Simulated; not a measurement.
input.yaml

```yaml
crystal:
  lattice:
    - [0.0, 2.8716467809, 2.8716467809]
    - [2.8716467809, 0.0, 2.8716467809]
    - [2.8716467809, 2.8716467809, 0.0]
  atoms:
    - { symbol: Na, position: [0.0, 0.0, 0.0] }
    - { symbol: B, position: [0.5, 0.5, 0.5] }
basis:
  ecutwfc: 420
kpoints:
  mp_grid: { grid: [12, 12, 12] }
hamiltonian:
  xc: pbe
scf:
  occupations: { method: gaussian, width: 0.1 }
output:
  forces: true
  stress: true
  eigenvalues: true
```

Command:
```bash
dft run input.yaml --threads 1 --pin off --max-ram 1331MiB --backend cpu --events-out ev --progress --plain --runs-dir out
```

Computed with an electronic-structure code, DFT PBE, scalar-relativistic, plane waves, PAW.

Abridged output (iterations and final results):

```
SCF iter   1: F=—  HF=-1638.520669 eV  |F-HF|=—  |Δ(HF+E_count)|=         —  Δρ=1.09e-3  dr2=8.76e-4  ethr=1.77e-3  ⟨swp⟩=5.2  Hψ=3943  notcnv=0
SCF iter   2: F=—  HF=-1638.520481 eV  |F-HF|=—  |Δ(HF+E_count)|=   1.88e-4  Δρ=5.37e-4  dr2=1.60e-4  ethr=7.30e-6  ⟨swp⟩=2.0  Hψ=1457  notcnv=0
SCF iter   3: F=—  HF=-1638.520673 eV  |F-HF|=—  |Δ(HF+E_count)|=   1.92e-4  Δρ=2.61e-4  dr2=5.42e-5  ethr=1.33e-6  ⟨swp⟩=3.0  Hψ=1156  notcnv=0
SCF iter   4: F=—  HF=-1638.520669 eV  |F-HF|=—  |Δ(HF+E_count)|=   4.84e-6  Δρ=9.03e-5  dr2=8.35e-6  ethr=4.52e-7  ⟨swp⟩=1.8  Hψ=828  notcnv=0
SCF iter   5: F=—  HF=-1638.520667 eV  |F-HF|=—  |Δ(HF+E_count)|=   1.62e-6  Δρ=1.96e-5  dr2=1.32e-7  ethr=6.96e-8  ⟨swp⟩=2.0  Hψ=852  notcnv=0
SCF iter   6: F=-1638.520667 eV  HF=-1638.520667 eV  |F-HF|=2.60e-8  |Δ(HF+E_count)|=   3.45e-8  Δρ=6.99e-6  dr2=3.58e-8  ethr=8.33e-10  ⟨swp⟩=5.3  Hψ=3500  notcnv=0
SCF 1 converged in 6 iterations: F = -1638.520667 eV  dr2 = 3.58e-8
SCF converged after 6 iterations
Free energy (F): -1638.520667 eV
Harris-Foulkes:  -1638.520667 eV  (|F-HF|=2.60e-8)
Internal energy: -1638.514722 eV  (E = F + TS)
E sigma→0 (E₀):  -1638.517694 eV
Entropy (-TS):   -0.005945 eV (-2.973 meV/atom)
Fermi energy:    1.618458 eV
--- Per-component energies (eV) ---
  E_band       = -236.059011
  E_kinetic    = 154.161229
  E_local      = -1452.981034  (includes V_loc(G=0)·N_el)
  E_nonlocal   = 130.933309
  E_hartree    = 527.478033
  E_xc         = -65.617181
  E_vxc        = -80.918368  (∫ρ·V_xc dr)
  E_paw        = -341.435276  (= ΣΔE_a)
  E_vpaw       = -42.211011  (= ΣTr[D̂ρ^β])
  E_aug_tail   = -0.000053  (compensation charges beyond the density's cutoff)
  E_ewald      = -591.053750
  E_smearing   = -0.005945  (= −TS)
--- Forces (eV/Å), atoms counted from 1 ---
  atom   1  Na     0.00000000     0.00000000     0.00000000
  atom   2  B      0.00000000     0.00000000     0.00000000
--- Stress (GPa, compression-positive) ---
       -3.399496       0.000000       0.000000
        0.000000      -3.399496       0.000000
        0.000000       0.000000      -3.399496
  P = ⅓ Tr σ = -3.3995 GPa (-33.995 kbar)
--- Band table (eV; the first three rows and the last of 72) ---
  k-point 0: bands = ["-49.8523", "-21.7690", "-21.7690", "-21.7690", "-5.0230", "3.5379", "3.5379", "3.5379", "7.1630", "11.0211"]
  k-point 1: bands = ["-49.8523", "-21.7703", "-21.7692", "-21.7692", "-4.9569", "3.2451", "3.5042", "3.5042", "7.3764", "10.5358"]
  k-point 2: bands = ["-49.8522", "-21.7736", "-21.7696", "-21.7696", "-4.7646", "2.5448", "3.4156", "3.4156", "7.7803", "9.9745"]
  k-point 71: bands = ["-49.8516", "-21.7803", "-21.7803", "-21.7756", "-3.1930", "1.2109", "1.2109", "2.0068", "8.7579", "9.7284"]
```

The run converged.

Cost: the PBE single point behind this (2 atoms in its input) took 3.5 s on one thread (processor not recorded). The program was a development build.
